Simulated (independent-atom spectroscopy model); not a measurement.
Simulated: angle-resolved photoelectron peak ratio of a uniform film on a substrate, with effective attenuation lengths from TPP-2M inelastic mean free paths (nominal band gaps) corrected for elastic scattering by the single-scattering albedo, Dirac-Hartree-Slater cross sections, magic-angle geometry in the dipole approximation. Angles are from the surface normal. Film MgO (3.18 g/cm³) on Si (2.33 g/cm³), photon energy 1486.7 eV, peaks Mg 1s (film) and Si 2s (substrate).

Attenuation lengths: 0.572 nm for the film peak in the film, 2.83 nm for the substrate peak in the film and 2.75 nm in the substrate.

Q: The model is R = R∞·[1 − exp(−d/(L_f cos θ))]/exp(−d/(L_s cos θ)), with L_f and L_s the lengths of the film and substrate peaks in the film, and R∞ = 2.371 the ratio of the two bulk signals. How thick is the film?

```csv
emission angle (°),film/substrate ratio
0,56.7
10,59.6
20,69.5
30,92.7
40,150
45,211
```

A: d = 9.0 nm. At normal emission 1 − exp(−d/L_f) = 1.00 and exp(−d/L_s) = 0.0418, which gives R ≈ 56.7.
